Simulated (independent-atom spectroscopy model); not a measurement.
Calculated thin-foil intensities (RBEB ionisation, xraylib yields and rates) for an ideal detector. Only a fixed set of main lines is modelled (Kα, Kβ; from Sc Lℓ, Lη, Lα, Lβ1-4,6,15, Lγ1-3; from Gd Mα and Mβ, which are rough), and Siegbahn partners within 80 eV are merged at their weighted mean. Lines under 0.5 % are left out. Conditions: 200 keV beam, spectrum up to 40 keV.

Q: Which composition gives this spectrum?

| energy (keV) | relative intensity |
| --- | --- |
| 0.743 | 6.9 |
| 0.760 | 1.8 |
| 0.851 | 93.4 |
| 0.868 | 25.7 |
| 0.940 | 5.0 |
| 1.740 | 22.0 |
| 1.836 | 0.61 |
| 4.633 | 0.97 |
| 5.228 | 24.5 |
| 5.722 | 10.7 |
| 5.723 | 1.6 |
| 5.829 | 2.4 |
| 6.090 | 4.0 |
| 6.604 | 1.8 |
| 6.894 | 0.95 |
| 7.472 | 100.0 |
| 8.265 | 13.6 |
| 36.847 | 1.3 |
| 37.361 | 2.4 |

In this model the signal per atom, relative to the largest, is 1.00 for the peak at 7.472, 0.881 for the peak at 1.740, 0.979 for the peak at 5.228.

A. Nd₆Si₃Ni₂
B. NdSiNi
C. Nd₃Si₃Ni
D. NdSiNi₄

A: D. Assignments: 0.743 Ni Lℓ, 0.760 Ni Lη, 0.851 Ni Lα1,2, 0.868 Ni Lβ1, 0.940 Ni Lβ3,4, 1.740 Si Kα1,2, 1.836 Si Kβ1,3, 4.633 Nd Lℓ, 5.228 Nd Lα1,2, 5.722 Nd Lβ1, 5.723 Nd Lβ4, 5.829 Nd Lβ3, 6.090 Nd Lβ2,15, 6.604 Nd Lγ1, 6.894 Nd Lγ2,3, 7.472 Ni Kα1,2, 8.265 Ni Kβ1,3, 36.847 Nd Kα2, 37.361 Nd Kα1. Intensity over signal per atom gives Ni 100.0/1.00 ≈ 100, Si 22.0/0.881 ≈ 25, Nd 24.5/0.979 ≈ 25, in the ratio 4 : 1 : 1.
